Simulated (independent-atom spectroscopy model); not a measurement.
**CeYAl₄: electron backscattering and penetration**

Material: CeYAl₄, density 4.437 g/cm³ (from a DFT-relaxed cell). Monte Carlo simulation with 6000 electron tracks, free-atom Dirac elastic cross sections and the Joy-Luo stopping power; no straggling, secondaries or channelling.

Beam tilt 0° from the normal.

| beam (keV) | backscatter coefficient | mean exit energy / beam energy | depth holding 99 % of tracks (nm) | median deposition depth (nm) | radius holding 90 % of exits (nm) |
| --- | --- | --- | --- | --- | --- |
| 2 | 0.31 | 0.69 | 60 | 18 | 29 |
| 15 | 0.33 | 0.70 | 1300 | 400 | 750 |
| 25 | 0.34 | 0.70 | 3100 | 930 | 1700 |

Run: 1.4 s of CPU time on 1 thread of Intel(R) Xeon(R) Processor @ 2.60GHz (shared host), peak memory 0.87 GiB.
